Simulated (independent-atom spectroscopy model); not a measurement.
# X-ray reflectivity of CuO / SrTiO₃

Model calculation of the specular X-ray reflectivity by Parratt recursion with Névot-Croce roughness and Henke factors; no beam divergence or background; θ is the grazing angle of incidence, not 2θ. Photon energy 6930.3 eV; layers from the top.

| layer | density (g/cm³) | thickness (nm) | roughness of its top (nm) |
| --- | --- | --- | --- |
| CuO | 5.75 | 23.4 | 0.5 |
| SrTiO₃ | 5.12 | substrate | 0.5 |

```
θ (°)  log₁₀ R
  0.1    -0.01
 0.15    -0.01
  0.2    -0.01
 0.25    -0.02
  0.3    -0.03
 0.35    -0.05
  0.4    -0.42
 0.45    -1.12
  0.5    -1.25
 0.55    -1.66
  0.6    -1.87
 0.65    -1.92
  0.7    -2.15
 0.75    -2.42
  0.8    -2.46
 0.85    -2.51
  0.9    -2.73
 0.95    -2.93
    1    -2.94
 1.05    -2.98
  1.1    -3.17
 1.15    -3.36
  1.2    -3.36
 1.25    -3.38
  1.3    -3.53
 1.35    -3.73
  1.4    -3.75
 1.45    -3.74
  1.5    -3.86
 1.55    -4.06
  1.6    -4.12
 1.65    -4.09
  1.7    -4.16
 1.75    -4.36
  1.8    -4.47
 1.85    -4.43
  1.9    -4.47
 1.95    -4.63
    2    -4.79
 2.05    -4.77
```

The reflectivity stays below one half from 0.4° on. Away from its ends the grid shows 2 minima deeper than 0.02 in log₁₀ R, and log₁₀ R is -4.8 at 2.05°.
